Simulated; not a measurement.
AlBW:
```
CELL_PARAMETERS angstrom
      1.61044    -6.99777     0.00000
      1.61044     6.99777     0.00000
      0.00000     0.00000     3.12051
ATOMIC_POSITIONS crystal
  W  0.09018 0.90982 0.75000
  W  0.90982 0.09018 0.25000
  Al 0.69990 0.30010 0.25000
  Al 0.30010 0.69990 0.75000
  B  0.53411 0.46589 0.25000
  B  0.46589 0.53411 0.75000
```

This is the PBE-relaxed structure.

### Question
All from PBE in a plane-wave PAW code, unless another level is named. Predict the electronic character.

### Answer
metallic (no gap).

### Question
Give the density of states at the Fermi level.

### Answer
0.19 states/eV per atom (mean over ±0.08 eV).

### Question
What about the formation energy from the elements (no fitted shifts)?

### Answer
-0.30 eV/atom.

Space group Cmcm. The workflow started from an entry of the Crystallography Open Database (COD, 293 K). Its standing as an ambient phase is unchecked. Symmetry was held in the PBE relaxation; its stability against distortions is not shown here. The run is not spin-polarised. The references are the lowest solids computed at this level, not always the standard phases. Spin–orbit coupling is left out wherever it is not named.

Potentials: the later of the program's two PAW sets.
